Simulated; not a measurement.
**SiMo: electron density at the nuclei under pressure**

```
CELL_PARAMETERS angstrom
0.00000 2.77810 2.77810
2.77810 0.00000 2.77810
2.77810 2.77810 0.00000
ATOMIC_POSITIONS crystal
Mo 0.00000 0.00000 0.00000
Si 0.25000 0.25000 0.25000
```

Atom numbers follow the list: Mo1, Si2.

The cell was built from the zincblende type and relaxed in the same program, and has space group F-43m; it needn't be a known or the stable phase.

The calculation used DFT, PBE, all-electron PAW with datasets made for the crystal, scalar-relativistic.

Settings: a Γ-centred 11×11×11 k mesh, Fermi–Dirac smearing of 0.08 eV, cutoff 280 eV (chosen by the program for this cell), no spin polarisation.

The contact density is the mean electron density over the nuclear volume; its changes follow the s electrons' response to bonding and compression. Changes below are taken from the unscaled cell, where it is 595308 e/Å³ at Mo1, 12823.2 e/Å³ at Si2.

```
V/V(cell)  P (GPa)  Δρ(0) Mo1 (e/Å³)  Δρ(0) Si2 (e/Å³)
   0.9405      6.8                 ?                 ?
   1.0000      0.0              0.00              0.00
   1.0600     -5.2                 ?             -0.12
```

(1) Give the missing entry: row "0.9405", column "Δρ(0) Si2 (e/Å³)".

(2) Give the missing entry: row "1.0600", column "Δρ(0) Mo1 (e/Å³)".

(3) Fill in "Δρ(0) Mo1 (e/Å³)" for the row "0.9405".

The datasets are made afresh for each cell, so very small changes are uncertain.

Answers

(1) 0.23.

(2) -0.83.

(3) 0.67.

Timing: 3 timed runs behind this (inputs of 2 atoms) took 15 to 24 s of wall time each, on one thread (processor not recorded). Launch command: `dft run input.yaml --threads 1 --pin off --max-ram 2048MiB --backend cpu --events-out ev --progress --plain --runs-dir out`. The program was a development build.
